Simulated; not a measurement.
PbI₂:
```yaml
crystal:
  lattice:
    - [2.33708, 1.34932, 7.88105]
    - [-2.33708, 1.34932, 7.88105]
    - [0.00000, -2.69863, 7.88105]
  atoms:
    - { symbol: Pb, position: [0.00000, 0.00000, 0.00000] }
    - { symbol: I, position: [0.74531, 0.74531, 0.74531] }
    - { symbol: I, position: [0.25469, 0.25469, 0.25469] }
```

Relaxed with PBE. Special points in fractions of this cell's reciprocal vectors: Γ (0.000, 0.000, 0.000); T (0.500, 0.500, 0.500); H2 (0.814, 0.186, 0.500); H0 (0.500, -0.186, 0.186); L (0.500, 0.000, 0.000); S0 (0.343, -0.343, 0.000); S2 (0.657, 0.000, 0.343); F (0.500, 0.000, 0.500).

Question: List the band energies nearest the valence-band maximum at these points for the unnamed program at the PBE level (PAW).

Answer: In eV from the valence-band maximum; about four levels below and three above (degenerate sets whole), none deeper than 8.9 eV; points with the same levels are listed once.

| k | below | above |
|---|---|---|
| Γ | -0.65 -0.64 -0.56 -0.56 | 2.55 3.42 3.42 |
| T | -0.78 -0.78 -0.52 -0.52 -0.13 | 2.44 3.43 3.43 |
| H2 | -1.92 -0.79 -0.77 -0.13 | 3.81 4.09 4.45 |
| L | -1.56 -0.91 -0.65 -0.42 | 3.33 4.15 4.46 |
| S0 | -1.95 -0.80 -0.77 -0.11 | 3.87 4.04 4.46 |
| F | -1.51 -0.66 -0.57 -0.56 | 3.17 4.01 4.29 |

Space group R-3m. The workflow started from a Materials Project entry (that database holds measured and hypothetical structures alike); the Crystallography Open Database files this formula in space group No. 166, but the cells were not matched. It is not the phase usual at ambient conditions (space group No. 164). The cell was relaxed with PBE under the symmetry of its start; whether a distortion lowers the energy is not shown. The volume lies over 15 % above that of the usual cell of this phase: another minimum, or an error of the functional. A crystal of weakly bound layers computed without a dispersion correction: the cell and the soft elastic constants depend strongly on that. Spin–orbit coupling is left out wherever it is not named.

Potentials: the later of the program's two PAW sets.
